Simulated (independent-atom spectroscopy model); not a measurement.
# X-ray reflectivity of GaAs / MoSe₂ / Rh / Pd / GaN

Calculated: specular X-ray reflectivity by Parratt recursion with Névot-Croce roughness and Henke factors; no beam divergence or background; θ is the grazing angle of incidence, not 2θ. Photon energy 17479.3 eV; layers from the top.

| layer | density (g/cm³) | thickness (nm) | roughness of its top (nm) |
| --- | --- | --- | --- |
| GaAs | 4.96 | 25.9 | 0.83 |
| MoSe₂ | 6.08 | 2.17 | 0.43 |
| Rh | 11.72 | 2.49 | 0.23 |
| Pd | 10.43 | 4.72 | 0.83 |
| GaN | 6.15 | substrate | 0.88 |

| θ (°) | log₁₀ R |
| --- | --- |
| 0.06 | -0.02 |
| 0.07 | -0.03 |
| 0.08 | -0.04 |
| 0.09 | -0.04 |
| 0.1 | -0.05 |
| 0.11 | -0.07 |
| 0.12 | -0.08 |
| 0.13 | -0.12 |
| 0.14 | -0.22 |
| 0.15 | -0.95 |
| 0.16 | -0.47 |
| 0.17 | -0.37 |
| 0.18 | -0.71 |
| 0.19 | -0.96 |
| 0.2 | -0.62 |
| 0.21 | -0.62 |
| 0.22 | -0.88 |
| 0.23 | -1.36 |
| 0.24 | -1.38 |
| 0.25 | -1.19 |
| 0.26 | -1.23 |
| 0.27 | -1.51 |
| 0.28 | -2.10 |
| 0.29 | -2.79 |
| 0.3 | -2.33 |
| 0.31 | -2.14 |
| 0.32 | -2.17 |
| 0.33 | -2.33 |
| 0.34 | -2.59 |
| 0.35 | -3.08 |
| 0.36 | -4.20 |
| 0.37 | -3.11 |
| 0.38 | -2.60 |
| 0.39 | -2.43 |
| 0.4 | -2.46 |
| 0.41 | -2.69 |
| 0.42 | -3.11 |
| 0.43 | -3.15 |
| 0.44 | -2.81 |
| 0.45 | -2.63 |
| 0.46 | -2.65 |
| 0.47 | -2.84 |
| 0.48 | -3.19 |
| 0.49 | -3.46 |
| 0.5 | -3.26 |
| 0.51 | -3.08 |
| 0.52 | -3.05 |
| 0.53 | -3.18 |
| 0.54 | -3.48 |
| 0.55 | -3.93 |

The reflectivity stays below one half from 0.15° on. Away from its ends the grid shows 7 minima deeper than 0.02 in log₁₀ R, and log₁₀ R is -3.9 at 0.55°.
